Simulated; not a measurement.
Data:

NiO:
```yaml
crystal:
  lattice:
    - [0.00000, 2.59969, 2.59969]
    - [2.59969, 0.00000, 2.59969]
    - [2.59969, 2.59969, 0.00000]
  atoms:
    - { symbol: Ni, position: [0.00000, 0.00000, 0.00000], spin: 1.1 }
    - { symbol: O, position: [0.25000, 0.25000, 0.25000] }
    - { symbol: Ni, position: [0.50000, 0.50000, 0.50000], spin: -1.1 }
    - { symbol: O, position: [0.75000, 0.75000, 0.75000] }
```

This is the PBE-relaxed structure.

Q: All from plane-wave PAW PBE, unless another level is named. Predict the electronic character.

A: metallic (no gap).

Q: What about the density of states at the Fermi level?

A: 0.76 states/eV per atom (mean over ±0.08 eV).

Q: What about the formation energy from the elements (no fitted shifts)?

A: -0.006 eV/atom.

Space group Pm-3m (CsCl type). A made-up cell: these elements were put on the sites of a structure type; neither database checked (COD, Materials Project) lists it. It is not the phase usual at ambient conditions (space group No. 225). The PBE relaxation kept the symmetry of its start, as lowered by the spin order; its stability against distortions is not shown here. The final state is antiferromagnetic, chosen from 3 collinear starts compared on coarse meshes (ties went to the first, and starts can fall back to one state), not a proven ground state. No Hubbard U is applied. The compound may be a true metal, but semilocal functionals without U, or a wrong spin order, can also close a gap. The references are the lowest solids computed at this level, not always the standard phases (solids in place of the gases).

Potentials: the later of the program's two PAW sets.
